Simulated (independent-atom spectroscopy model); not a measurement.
## X-ray reflectivity of HfN / CuO / LiNbO₃ / Si

Model calculation of the specular X-ray reflectivity by Parratt recursion with Névot-Croce roughness and Henke factors; no beam divergence or background; θ is the grazing angle of incidence, not 2θ. Photon energy 6930.3 eV; layers from the top.

```
 layer  density (g/cm³)  thickness (nm)  roughness of its top (nm)
   HfN            13.49            13.1                        0.9
   CuO             5.54            13.9                       0.53
LiNbO₃              4.3            3.24                        0.8
    Si             2.33       substrate                       0.42
```

| θ (°) | log₁₀ R |
| --- | --- |
| 0.09 | -0.01 |
| 0.13 | -0.02 |
| 0.17 | -0.03 |
| 0.21 | -0.04 |
| 0.25 | -0.04 |
| 0.29 | -0.05 |
| 0.33 | -0.07 |
| 0.37 | -0.08 |
| 0.41 | -0.10 |
| 0.45 | -0.14 |
| 0.49 | -0.18 |
| 0.53 | -0.28 |
| 0.57 | -0.49 |
| 0.61 | -0.86 |
| 0.65 | -1.44 |
| 0.69 | -1.85 |
| 0.73 | -1.50 |
| 0.77 | -1.44 |
| 0.81 | -1.58 |
| 0.85 | -1.82 |
| 0.89 | -2.15 |
| 0.93 | -2.82 |
| 0.97 | -3.22 |
| 1.01 | -2.61 |
| 1.05 | -2.47 |
| 1.09 | -2.50 |
| 1.13 | -2.53 |
| 1.17 | -2.60 |
| 1.21 | -2.88 |
| 1.25 | -3.59 |
| 1.29 | -5.02 |
| 1.33 | -3.71 |
| 1.37 | -3.58 |
| 1.41 | -3.53 |
| 1.45 | -3.33 |
| 1.49 | -3.23 |
| 1.53 | -3.37 |
| 1.57 | -3.79 |
| 1.61 | -4.75 |
| 1.65 | -5.86 |

The reflectivity stays below one half from 0.57° on. Away from its ends the grid shows 3 minima deeper than 0.02 in log₁₀ R, and log₁₀ R is -5.9 at 1.65°.
